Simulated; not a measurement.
All numbers below come from DFT PBE, scalar-relativistic, plane waves, PAW. All cells share a 420 eV cutoff and Γ-centred k meshes spaced at most about 0.3 Å⁻¹ (about 0.25 or finer for metals, 2π included). Spin is collinear in cells that carry moments; the others ran without spin or lost their moments.

Formation energies are uncorrected and refer to the elements' standard structures at the same level.

These are static total energies at zero pressure. A magnetic state wasn't ruled out in cells without spin, among them K2Ni Fm-3m. Another magnetic order may lie lower.

Other known phases may be missing.

Question: Which compounds of K and Ni are stable? The compositions tried were K2Ni, KNi, KNi2, KNi3.

Answer: Not one of these. All lie above the elements, the nearest, KNi2, by 0.617 eV/atom.
